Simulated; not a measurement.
NbIr (L1₀ or tetragonal B2, P4/mmm) under volume change, DFT-LDA with PAW potentials, shape and atoms relaxed at each volume.

```tsv
V (Å³/atom)	E − E(relaxed) (meV/atom)	P (GPa)
13.914	134.5	34.04
14.373	56.4	20.83
14.832	13.3	9.58
15.290	0.0	0.00
15.749	12.0	-8.15
16.208	45.5	-15.07
16.666	97.3	-20.94
```

### Question
What does a third-order Birch–Murnaghan fit give for V₀, B₀ and B′?

### Answer
V₀ = 15.29 Å³/atom, B₀ = 294 GPa, B′ = 4.4.

The first step of the workflow began from a Materials Project structure, measured or hypothetical; the Crystallography Open Database files this formula in space group No. 123, but the cells were not matched. Its standing as an ambient phase is unchecked. The cell was relaxed with LDA under the symmetry of its start; of distortions, only those at the zone centre were tested. No spin polarisation was allowed. Scalar-relativistic: spin–orbit coupling is off unless named, which matters more the heavier the elements.

Potentials: the later of the program's two PAW sets.
